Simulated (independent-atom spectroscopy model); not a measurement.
# X-ray fluorescence of EuSi₂Ni

Material: EuSi₂Ni, density 6.415 g/cm³ (from a DFT-relaxed cell). Calculated with the Sherman equation for a thick sample under monochromatic light: primary fluorescence only, ideal detector. Only a fixed set of main lines is modelled (Kα, Kβ; from Sc Lℓ, Lη, Lα, Lβ1-4,6,15, Lγ1-3; from Gd Mα and Mβ, which are rough), and Siegbahn partners within 80 eV are merged at their weighted mean. Lines under 1 keV or 0.3 % are left out.

Conditions: 40 keV photons, incidence 60°, take-off 40° from the surface.

```csv
energy (keV),assignment,relative intensity,depth (μm)
5.177,Eu Lℓ,1.8,3.7
5.817,Eu Lη,1.0,5.0
5.843,"Eu Lα1,2",58.9,5.0
6.438,Eu Lβ4,14.5,6.5
6.457,Eu Lβ1,49.6,6.5
6.571,Eu Lβ3,22.1,6.8
6.617,Eu Lβ6,0.77,6.9
6.844,"Eu Lβ2,15",14.8,7.5
7.472,"Ni Kα1,2",100.0,4.3
7.484,Eu Lγ1,5.7,4.4
7.784,"Eu Lγ2,3",4.9,3.7
8.265,"Ni Kβ1,3",11.7,3.7
```

The depth is the 1/e sampling depth of each line in this geometry.

No peak is listed for Si: its lines are not excited, lie outside the range or fall under the cut.
